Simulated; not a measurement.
Al$_{2}$O$_{3}$ in space group R3m (No. 160; Pearson symbol hR5) under volume change, DFT-PBEsol with PAW potentials, shape and atoms relaxed at each volume.

| V (Å³/atom) | E − E(relaxed) (meV/atom) | P (GPa) | gap on the k-mesh (eV) |
|---|---|---|---|
| 8.277 | 59.3 | 25.12 | 4.87 |
| 8.550 | 25.0 | 15.44 | 4.59 |
| 8.823 | 5.9 | 7.14 | 4.33 |
| 9.096 | 0.0 | 0.01 | 4.07 |
| 9.369 | 5.3 | -6.12 | 3.83 |
| 9.641 | 20.3 | -11.37 | 3.59 |
| 9.914 | 43.6 | -15.84 | 3.37 |

Q: What does a third-order Birch–Murnaghan fit give for V₀, B₀ and B′?

A: V₀ = 9.10 Å³/atom, B₀ = 220 GPa, B′ = 4.1.

Q: How does the gap respond to pressure near equilibrium?

A: dE_g/d ln V ≈ -8.3 eV, so dE_g/dP = −(dE_g/d ln V)/B₀ ≈ 38 meV/GPa (for the gap sampled on this mesh).

The first step of the workflow began from a Materials Project structure, measured or hypothetical; the Crystallography Open Database copy checked does not list it. It is not the phase usual at ambient conditions (space group No. 167). The cell was relaxed with PBEsol under the symmetry of its start; whether a distortion lowers the energy is not shown.

Potentials: the later of the program's two PAW sets.
